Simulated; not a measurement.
Formation energy of Pa2N (antiCdI2 structure)

The computed numbers are results of PBEsol, scalar-relativistic (collinear spin) in a plane-wave PAW code at 420 eV, Γ-centred 12×12×6 mesh, 0.05 eV Gaussian smearing; PAW files: the program's generated set soft_2.

The structure was built from a prototype; whether the compound forms in it isn't claimed.

The structure is trigonal, space group P-3m1 (No. 164). Conventional cell: a = 3.306 Å, b = 3.306 Å, c = 5.956 Å, α = 90.00°, β = 90.00°, γ = 120.00°. Pa (site symmetry 3m) has 3 N at 2.39 Å as nearest neighbours. N (site symmetry -3m) is surrounded by 6 Pa at 2.39 Å. (Neighbours are counted to 15 % beyond the shortest distance.)

The elements were computed in their standard states (gases as isolated molecules) with the same datasets, cutoff and functional (metals past bismuth relaxed, though not below 94.5 % of their measured volumes, the rest of the way estimated from pressure and bulk modulus). Total energies depend on the potentials used, so only differences within one code and one set of settings carry meaning.

Energy of the relaxed cell (3 atoms, smearing extrapolated to zero): -27314.720 eV. Elements, in eV/atom: Pa -13466.883, N -378.472.

**Question.** What is the formation energy?

**Answer.** [-27314.720 − (2 × -13466.883 + 1 × -378.472)] / 3 = -0.83 eV/atom, or -80 kJ per mole of atoms.

The value is for 0 K, without zero-point energy and without any correction for the binding of gas molecules. The functional's error in the binding of N₂ enters directly. A negative value shows stability against the elements alone, not against other compounds or structures.

The calculation's cell holds 31 valence electrons, an odd number. Without magnetic order each band takes two, so one stays part-filled and the crystal must be a metal. (Only strong correlation, outside this picture, could make a Mott insulator of it.)

For elements this heavy, spin–orbit coupling would shift levels and gaps; it isn't included here. The run wasn't fully tested for a lower electronic state. The starting moments died out; a magnetic state reached from other starts isn't excluded.

Time and hardware: 5 of the runs behind this (inputs of 3 atoms) needed 18 to 29 s of wall time each (median 26 s), on 4 threads of Arm Neoverse V2. Launch command: `dft run input.yaml --threads 4 --pin off --max-ram 4096MiB --backend cpu --events-out ev --progress --plain --runs-dir out`. The hosts were shared, and the program was a development build.
